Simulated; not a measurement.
Task: A sheet of B (bilayer of β12 borophene, a triangular lattice with one site in six empty, started AA, Pmmm in the vacuum cell, 10 atoms) is relaxed with DFT-r²SCAN+D4 with PAW potentials. What in-plane lattice and thickness result?

Result: a = 2.922 Å, b = 5.055 Å; 3.22 Å between the outermost nuclei.

Electronic character: metallic. Work function: 5.02 eV.

The layer was typed in or built on a layer type; whether it exists free-standing was not checked. Symmetry was held in the r²SCAN+D4 relaxation; its stability against distortions is not shown here.

Potentials: the later of the program's two PAW sets.
